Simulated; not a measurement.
TaS$_{2}$ in space group R3m (No. 160; Ta on 3a, S on 3a, S on 3a) at seven volumes, PBE+D3(BJ) in a plane-wave PAW code, shape and atoms relaxed at each. One row is withheld.

```
V (Å³/atom)  P (GPa)
-----------  -------
17.043          6.36
17.605          3.62
18.167          1.56
18.729          0.00
19.291         -1.15
19.853         -1.89
20.415             ?
```

**Question.** Fit the shown pressures and predict the withheld one.

**Answer.** P = (3/2)B₀(x^(7/2) − x^(5/2))[1 + (3/4)(B′ − 4)(x − 1)] with x = (V₀/V)^(2/3). Least squares on the six rows gives V₀ = 18.730 Å³/atom, B₀ = 43.8 GPa, B′ = 9.62. At V = 20.415, x = 0.9442 and P = -2.43 GPa. The run itself gave -2.31 GPa.

The first step of the workflow began from a Materials Project structure, measured or hypothetical; the Crystallography Open Database copy checked does not list it. It is not the phase usual at ambient conditions (space group No. 164). Symmetry was held in the PBE+D3(BJ) relaxation; of distortions, only those at the zone centre were tested. No spin polarisation was allowed. Scalar-relativistic: spin–orbit coupling is off unless named, which matters more the heavier the elements.

Potentials: the later of the program's two PAW sets.
